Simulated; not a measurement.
## Field gradients of SnO2 with nitrogen replacing O from run to run

Cell of run 1: a supercell of SnO2 (rutile type, P4_2/mnm) built from a refined structure from the COD, with all atoms left at the host's positions.

```
CELL_PARAMETERS angstrom
-4.73800 4.73800 3.18650
4.73800 -4.73800 3.18650
4.73800 4.73800 -3.18650
ATOMIC_POSITIONS crystal
Sn 0.00000 0.00000 0.00000
Sn 0.50000 0.50000 0.00000
Sn 0.50000 0.00000 0.50000
Sn 0.00000 0.50000 0.50000
Sn 0.50000 0.50000 0.50000
Sn 0.00000 0.00000 0.50000
Sn 0.00000 0.50000 0.00000
Sn 0.50000 0.00000 0.00000
N 0.15355 0.15355 0.30710
O 0.65355 0.65355 0.30710
O 0.65355 0.15355 0.80710
O 0.15355 0.65355 0.80710
O 0.65355 0.34645 0.50000
O 0.15355 0.84645 0.50000
O 0.15355 0.34645 0.00000
O 0.65355 0.84645 0.00000
O 0.34645 0.34645 0.69290
O 0.84645 0.84645 0.69290
O 0.84645 0.34645 0.19290
O 0.34645 0.84645 0.19290
O 0.34645 0.65355 0.50000
O 0.84645 0.15355 0.50000
O 0.84645 0.65355 0.00000
O 0.34645 0.15355 0.00000
```

Atom numbers follow the list; atoms alike are taken as one site, whose name carries the number of the first.

Relaxed positions (PBE, cell held):

```
CELL_PARAMETERS angstrom
-4.73800 4.73800 3.18650
4.73800 -4.73800 3.18650
4.73800 4.73800 -3.18650
ATOMIC_POSITIONS crystal
Sn 0.99714 0.99714 0.99428
Sn 0.50158 0.50158 0.00316
Sn 0.50103 0.99961 0.50063
Sn 0.99961 0.50103 0.50063
Sn 0.50133 0.50133 0.50218
Sn 0.00086 0.00086 0.50218
Sn 0.99996 0.49996 0.99992
Sn 0.49996 0.99996 0.99992
N 0.15108 0.15108 0.30215
O 0.65361 0.65361 0.30721
O 0.65404 0.15137 0.80541
O 0.15137 0.65404 0.80541
O 0.65223 0.34631 0.50064
O 0.15433 0.84841 0.50064
O 0.15204 0.34764 0.99787
O 0.65023 0.84583 0.99787
O 0.34951 0.34951 0.69902
O 0.84669 0.84669 0.69339
O 0.84831 0.34691 0.19522
O 0.34691 0.84831 0.19522
O 0.34631 0.65223 0.50064
O 0.84841 0.15433 0.50064
O 0.84583 0.65023 0.99787
O 0.34764 0.15204 0.99787
```

All runs are DFT with the program (plane waves and PAW, scalar-relativistic unless spin–orbit coupling is named, Γ-centred meshes, Fermi–Dirac smearing where given) in this cell. Start moments of run 1 as typed (μB): 1 on each N, none on the rest.

Run 1: PBE, with a start moment, atoms at the host's positions; 420 eV, 4×4×4 k-points, smearing 0.01 eV.
Run 2: PBE, with a start moment, atoms relaxed; 420 eV, 4×4×4 k-points, smearing 0.01 eV.
Run 3: r2SCAN, with a start moment, at the relaxed atoms; 500 eV, 4×4×4 k-points, smearing 0.01 eV.

```tsv
run	Sn1 V_zz (η)	Sn7 V_zz (η)	N V_zz (η)	absolute moment (μB)
1	9.01 (0.47)	5.54 (0.95)	7.67 (0.06)	1.1
2	?	?	?	?
3	9.61 (0.87)	6.08 (0.22)	8.31 (0.12)	1.1
```

V_zz in 10²¹ V/m²; 3 of the 13 sets of like atoms are followed.

(1) Estimate the row of run 2.

Results:

(1) Sn1: 9.66 (0.88); Sn7: 6.12 (0.24); N: 7.56 (0.16); absolute moment (μB): 1.1. It lies nearest to run 3, from whose tensors on these sites it differs by 0.75 at most (largest principal value of the difference, on N). Taken one at a time, the positions of the atoms (as given or relaxed) move the tensors on these sites by up to 2.46 (largest principal value of the change, on Sn1), the functional (r2SCAN with its higher cutoff) by 0.75 (N).

The defect repeats with the cell of 24 atoms, so it feels its images: sites between two images don't show the values beside a lone defect, and zeros or small values of η there can come from the images' arrangement. Sn carries a gradient in the pure host already, so the values there aren't the defect's effect alone. Without spin–orbit coupling (the program notes it for Sn) the gradients can shift by some per cent, and by up to a factor of two, as the program warns. The relaxation keeps the site symmetry mm2 of the start, so the impurity can move only along its axis; a start off the site could end lower. Without spin–orbit coupling (the program notes it for Sn) the gradients can shift by some per cent, and by up to a factor of two, as the program warns. With these PAW files V_zz is typically within 2 to 3 % of all-electron values, but misses above 10 % occur on Sn. In run 3 the program didn't check the stability of the electronic state in full, so a lower one may lie near. In run 1 the atoms aren't at the calculated equilibrium (largest force 0.85 eV/Å). The cell keeps the host's lattice, at a calculated pressure of 13, 13, 5 GPa in runs 1, 2, 3.

Timing: 3 timed runs behind this (inputs of 24 atoms) took 68 s to 2.6 min of wall time each, on 4 threads of Arm Neoverse V2. Launch command: `dft run input.yaml --threads 4 --pin off --max-ram 8192MiB --backend cpu --events-out ev --progress --plain --runs-dir out`. The machines were shared, so the times are rough. The program was a development build.
